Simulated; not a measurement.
**Is this Sn4Ge stable against decomposition?**

The calculation used DFT PBE, scalar-relativistic, plane waves, PAW. All cells share a 420 eV cutoff and Γ-centred k meshes spaced at most about 0.3 Å⁻¹ (about 0.25 or finer for metals, 2π included). No spin polarisation.

The zero of energy is the elements' standard structures at the same level; no fitted shifts are applied. The references include grey tin.

Temperature and zero-point effects are left out.

The competitors are the elements and 2 reference phases of this chemical system (from databases or known types: Sn3Ge, SnGe2), relaxed at the same level; other known phases may be missing.

The candidate was reached from: Sn and Ge ordered on fcc sites.

```
Sn Ge
1.0
     1.69032    0.97591   13.32920
    -1.69032    0.97591   13.32920
     0.00000   -1.95182   13.32920
Sn Ge
4 1
Direct
  0.60564 0.60564 0.60564
  0.20149 0.20149 0.20149
  0.79851 0.79851 0.79851
  0.39436 0.39436 0.39436
  0.00000 0.00000 0.00000
```

Q: Is it stable, and against what?

A: Not stable. Its formation energy is 0.137 eV/atom. The lowest competing mixture at this composition is this:

| phase | space group | source | share of atoms | ΔE_f (eV/atom) |
| --- | --- | --- | --- | --- |
| Sn | - | element | 0.8000 | 0.000 |
| Ge | - | element | 0.2000 | -0.0032 |

The lowest database cell of Ge (-0.0032) lies slightly below the reference, hence the non-zero entry.

The mixture lies at -0.001 eV/atom, and the candidate lies 138 meV/atom above it. The candidate matches no cell in the subsets of the Crystallography Open Database and the Materials Project at hand. It is metastable at best. Whether it is a true minimum wasn't tested by phonons.
